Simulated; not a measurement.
A run. Input:

Input:
```yaml
crystal:
  lattice:
    - [0.0, 2.1269803867, 2.1269803867]
    - [2.1269803867, 0.0, 2.1269803867]
    - [2.1269803867, 2.1269803867, 0.0]
  atoms:
    - { symbol: Mg, position: [0.5, 0.5, 0.5] }
    - { symbol: O, position: [0.0, 0.0, 0.0] }
kpoints:
  mp_grid: { grid: [11, 11, 11] }
  band_path:
    path:
      - [[0.0, 0.0, 0.0], [0.5, 0.0, 0.5], [0.625, 0.25, 0.625]]  # Γ-X-U
      - [[0.375, 0.375, 0.75], [0.0, 0.0, 0.0], [0.5, 0.5, 0.5], [0.5, 0.25, 0.75], [0.5, 0.0, 0.5]]  # K-Γ-L-W-X
      - [VBM, CBM]
    npoints: 18
basis: { xc_grid: 2 }
hamiltonian:
  xc: pbe
  pseudopotentials: { kind: paw }
scf:
  n_extra_bands: 8
  convergence: { dr2_threshold: 0.0000000001 }
  occupations: { method: fixed }
checkpoint: { write: static.run }
output:
  forces: true
  stress: true
  eigenvalues: true
  cutoff_correction: 700 eV
  dos:
    e_range: [-15.0, 12.0]
    de: 0.05
    nscf_kmesh: { grid: [17, 17, 17] }
    projected: { site_lists: { cell: [Mg, O] } }
```

Output (shortened):

```
Pseudopotential: Mg, paw, valence charge 10
Pseudopotential: O, paw, valence charge 6
Functional definition: PBE
Crystal: 2 atoms, lattice volume = 19.245 Å³
Basis set: ecut = 420 eV, 339 PW (Γ), exchange–correlation on 48×48×48 points (8 copies of the dense FFT grid, shifted against one another)
Bands: 16, of which v1, the nominal top of the filled ones, is band 8 counted from 1 (7 counted from 0)
Symmetry: 48 space group operations
Space group: Fm-3m (ITA 225), of the structure as read, at distance tolerance 2.7e-5 Å
k-points: 56 of 1331
SCF iter   1: F=—  HF=-2494.138950 eV  |F-HF|=—  |Δ(HF+E_count)|=         —  Δρ=7.23e-4  dr2=4.59e-5  ethr=1.77e-3  ⟨swp⟩=4.6  Hψ=4144  notcnv=0  defer=307
preconditioner: auto → none
SCF iter   2: F=—  HF=-2494.138884 eV  |F-HF|=—  |Δ(HF+E_count)|=   6.66e-5  Δρ=6.99e-4  dr2=6.33e-5  ethr=2.87e-7  ⟨swp⟩=2.7  Hψ=1922  notcnv=0  defer=334
SCF iter   3: F=—  HF=-2494.138885 eV  |F-HF|=—  |Δ(HF+E_count)|=   1.49e-6  Δρ=2.57e-4  dr2=5.37e-6  ethr=2.87e-7  ⟨swp⟩=2.0  Hψ=883  notcnv=0  defer=297
SCF iter   4: F=—  HF=-2494.138905 eV  |F-HF|=—  |Δ(HF+E_count)|=   1.93e-5  Δρ=8.17e-5  dr2=8.48e-7  ethr=3.36e-8  ⟨swp⟩=2.0  Hψ=985  notcnv=0  defer=190
SCF iter   5: F=—  HF=-2494.138906 eV  |F-HF|=—  |Δ(HF+E_count)|=   1.61e-6  Δρ=4.91e-5  dr2=3.49e-7  ethr=5.30e-9  ⟨swp⟩=1.0  Hψ=761  notcnv=0  defer=135
SCF iter   6: F=—  HF=-2494.138906 eV  |F-HF|=—  |Δ(HF+E_count)|=   8.22e-8  Δρ=1.70e-5  dr2=4.31e-8  ethr=2.18e-9  ⟨swp⟩=1.4  Hψ=821  notcnv=0  defer=135
SCF iter   7: F=—  HF=-2494.138906 eV  |F-HF|=—  |Δ(HF+E_count)|=   1.11e-8  Δρ=4.81e-6  dr2=3.50e-9  ethr=2.70e-10  ⟨swp⟩=1.9  Hψ=877  notcnv=0  defer=135
SCF iter   8: F=-2494.138906 eV  HF=-2494.138906 eV  |F-HF|=7.14e-11  |Δ(HF+E_count)|=  9.36e-10  Δρ=7.53e-7  dr2=8.61e-11  ethr=1.00e-12  ⟨swp⟩=8.1  Hψ=4587  notcnv=0
SCF 1 converged in 8 iterations: F = -2494.138906 eV  dr2 = 8.61e-11
NSCF: frozen V_eff on 16 k-points
NSCF: frozen V_eff on 14 k-points
NSCF: frozen V_eff on 2 k-points
NSCF: frozen V_eff on 2 k-points
NSCF: frozen V_eff on 2 k-points
NSCF: frozen V_eff on 2 k-points
NSCF: frozen V_eff on 2 k-points
NSCF: frozen V_eff on 129 k-points
NSCF: frozen V_eff on 165 k-points
SCF converged after 8 iterations
Free energy (F): -2494.138906 eV
Harris-Foulkes:  -2494.138906 eV  (|F-HF|=7.14e-11)
Internal energy: -2494.138906 eV  (E = F + TS)
E sigma→0 (E₀):  -2494.138906 eV
Estimated correction to a cutoff of 700 eV: -0.006326 eV
Fermi energy:    7.772367 eV
--- Per-component energies (eV) ---
  E_band       = -298.682230
  E_kinetic    = 255.001631
  E_local      = -1621.064097  (includes V_loc(G=0)·N_el)
  E_nonlocal   = 142.754282
  E_hartree    = 561.000188
  E_xc         = -105.022102
  E_vxc        = -134.565247  (∫ρ·V_xc dr)
  E_paw        = -450.144020  (= ΣΔE_a)
  E_vpaw       = -62.811458  (= ΣTr[D̂ρ^β])
  E_aug_tail   = 0.002471  (compensation charges beyond the density's cutoff)
  E_ewald      = -1276.667260
  E_smearing   =  0.000000  (= −TS)
  E_closure    = 0.000000  (closes the sum)
  Σ components = -2494.138906   (vs F -2494.138906, Δ=0.00e0)
  [band-id]    e_kinetic+e_local+e_nonlocal+2·e_hartree+e_vxc+e_vpaw+e_augmentation_tail = -298.682040   (vs E_band -298.682230, Δ=1.90e-4)
--- Forces (eV/Å), atoms counted from 1 ---
  atom   1  Mg     0.00000000     0.00000000     0.00000000
  atom   2  O      0.00000000     0.00000000     0.00000000
  max |Σ_I F_I| component: 0.0 eV/Å
--- Stress (GPa, compression-positive) ---
       -0.016360       0.000000       0.000000
        0.000000      -0.016360       0.000000
        0.000000       0.000000      -0.016360
  P = ⅓ Tr σ = -0.0164 GPa (-0.164 kbar)
--- Band table (eV; the first three rows and the last of 56) ---
  k-point 0: bands = ["-64.6304", "-31.3549", "-31.3549", "-31.3549", "-9.3322", "7.7724", "7.7724", "7.7724", "12.2320", "23.4221", "23.4221", "23.4221", "27.2065", "28.9841", "28.9841", "31.4847"]
  k-point 1: bands = ["-64.6298", "-31.3610", "-31.3555", "-31.3555", "-9.2465", "7.2264", "7.7185", "7.7185", "12.7661", "22.3342", "23.6127", "23.6127", "28.3208", "28.3208", "28.6174", "31.4822"]
  k-point 2: bands = ["-64.6282", "-31.3774", "-31.3572", "-31.3572", "-9.0076", "6.0851", "7.5800", "7.5800", "13.8429", "20.8830", "24.0264", "24.0264", "27.5914", "27.5914", "29.6155", "32.9628"]
  k-point 55: bands = ["-64.6206", "-31.4022", "-31.3993", "-31.3800", "-7.8305", "4.7904", "4.9902", "6.2008", "18.8348", "19.4755", "19.6018", "23.2140", "28.5397", "29.9164", "33.8371", "36.1011"]
```

Cost: roughly 4 core-seconds on shared cores.

The cell was relaxed with PBE under the symmetry of its start.

Potentials: the later of the program's two PAW sets.

The program is a plane-wave DFT code.
